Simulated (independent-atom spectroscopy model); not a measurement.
Peak areas are calculated for a homogeneous solid (computed cross sections, dipole angular factors, TPP-2M paths, tabulated binding energies of the elements, no chemical shifts). The TPP-2M gap parameter is set to 0, which shortens the paths if the solid is an insulator. Listed are full shells bound by more than 14 eV, with kinetic energy above 150 eV and area above 1 % of the strongest (a doublet is listed only if both partners pass the cuts on binding and kinetic energy, and then whole if its stronger partner passes 1 %); Auger lines and the 2s levels of N, O and F are left out, and shallow levels are bands in real solids. Conditions: photon energy 1486.7 eV, 54.7° between source and analyser; density 9.792 g/cm³.

**Question.** Which composition gives this spectrum?

```
binding energy (eV)  relative intensity
               26.7                 2.2
               33.6                 1.1
               57.3                 1.1
               58.9                17.3
               59.9                 8.9
              101.0                10.9
              188.0                 1.5
              196.3                26.8
              206.1                18.5
              359.2                13.7
              412.4                 5.7
              506.8                 4.5
              778.1               100.0
              793.2                51.0
              925.1                34.1
```

In this model the signal per atom, relative to the largest, is 1.00 for the peak at 196.3, 0.931 for the peak at 778.1, 0.0573 for the peak at 188.0.

A. LuCo₄B
B. LuCo₃B₂
C. LuCoB₄
D. LuCo₄B₄

**Answer.** A. Assignments: 26.7 Lu 5p3/2, 33.6 Lu 5p1/2, 57.3 Lu 5s, 58.9 Co 3p3/2, 59.9 Co 3p1/2, 101.0 Co 3s, 188.0 B 1s, 196.3 Lu 4d5/2, 206.1 Lu 4d3/2, 359.2 Lu 4p3/2, 412.4 Lu 4p1/2, 506.8 Lu 4s, 778.1 Co 2p3/2, 793.2 Co 2p1/2, 925.1 Co 2s. Intensity over signal per atom gives Lu 26.8/1.00 ≈ 27, Co 100.0/0.931 ≈ 110, B 1.5/0.0573 ≈ 27, in the ratio 1 : 4 : 1.
